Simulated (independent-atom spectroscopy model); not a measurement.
# Data sheet for LaAgSO from an independent-atom model

Density 6.605 g/cm³ (from a cell in the Crystallography Open Database); formula mass 295 g/mol; mass fractions La 47.1 %, Ag 36.6 %, S 10.9 %, O 5.4 %.

**Photoelectron survey.** Peak areas are calculated for a homogeneous solid (computed cross sections, dipole angular factors, TPP-2M paths, tabulated binding energies of the elements, no chemical shifts). The TPP-2M gap parameter is set to 0, which shortens the paths if the solid is an insulator. Listed are full shells bound by more than 14 eV, with kinetic energy above 150 eV and area above 1 % of the strongest (a doublet is listed only if both partners pass the cuts on binding and kinetic energy, and then whole if its stronger partner passes 1 %); Auger lines and the 2s levels of N, O and F are left out, and shallow levels are bands in real solids.

Conditions: photon energy 1486.7 eV, 54.7° between source and analyser.

```csv
binding energy (eV),assignment,relative intensity
16.8,La 5p3/2,3.1
19.3,La 5p1/2,1.5
34.3,La 5s,1.6
58.3,Ag 4p3/2,8.9
63.7,Ag 4p1/2,4.6
97.0,Ag 4s,4.1
102.5,La 4d5/2,24.4
105.3,La 4d3/2,16.9
162.5,S 2p3/2,6.8
163.6,S 2p1/2,3.5
196.0,La 4p3/2,17.5
205.8,La 4p1/2,8.4
230.9,S 2s,8.6
274.7,La 4s,6.9
368.3,Ag 3d5/2,57.0
374.0,Ag 3d3/2,39.2
532.0,O 1s,14.0
573.0,Ag 3p3/2,38.1
603.8,Ag 3p1/2,18.5
719.0,Ag 3s,12.4
836.0,La 3d5/2,100.0
853.0,La 3d3/2,67.9
1128.0,La 3p3/2,30.0
1209.0,La 3p1/2,11.7
```

**Photon attenuation.** Computed as the mass-weighted sum of elemental attenuation coefficients from the Elam tables.

| hν (keV) | μ/ρ (cm²/g) | half-value layer (mm) | photo (%) | coherent (%) | incoherent (%) |
| --- | --- | --- | --- | --- | --- |
| 4.18 | 683.3 | 0.00154 | 99.3 | 0.7 | 0.0 |
| 15 | 48.13 | 0.0218 | 96.5 | 3.3 | 0.2 |
| 20 | 22.19 | 0.0473 | 94.5 | 5.1 | 0.4 |
| 31.2 | 16.82 | 0.0624 | 95.7 | 3.6 | 0.7 |
| 68 | 4.577 | 0.229 | 93.5 | 3.9 | 2.6 |
| 80 | 2.975 | 0.353 | 91.4 | 4.6 | 4.0 |
| 140.5 | 0.7114 | 1.48 | 77.4 | 7.1 | 15.5 |
| 356 | 0.1345 | 7.80 | 30.2 | 6.6 | 63.2 |
| 511 | 0.09449 | 11.1 | 16.9 | 4.7 | 78.4 |
| 661.7 | 0.07775 | 13.5 | 11.0 | 3.4 | 85.5 |

**Electron mean free paths.** Computed with TPP-2M (inelastic) and free-atom Dirac partial waves (elastic, transport); the effective attenuation length for overlayers is L = λ(1 − 0.738 ω) with albedo ω = λ/(λ + λ_tr). The TPP-2M gap parameter is set to 0, which shortens the paths if the solid is an insulator. Both formulas are extrapolated above 2 keV.

TPP-2M valence count per formula unit: 32; free-electron plasmon energy 24.4 eV.

| energy (eV) | inelastic λ (nm) | elastic (nm) | transport (nm) | albedo | attenuation length (nm) |
| --- | --- | --- | --- | --- | --- |
| 100 | 0.482 | 0.260 | 0.812 | 0.372 | 0.349 |
| 116 | 0.500 | 0.284 | 0.898 | 0.358 | 0.368 |
| 435 | 0.991 | 0.579 | 2.25 | 0.305 | 0.768 |
| 500 | 1.09 | 0.621 | 2.53 | 0.301 | 0.847 |
| 1000 | 1.79 | 0.895 | 5.32 | 0.252 | 1.46 |
| 1200 | 2.06 | 0.991 | 6.65 | 0.237 | 1.70 |
| 3000 | 4.25 | 1.69 | 22.1 | 0.162 | 3.74 |
| 5000 | 6.46 | 2.32 | 45.8 | 0.124 | 5.87 |
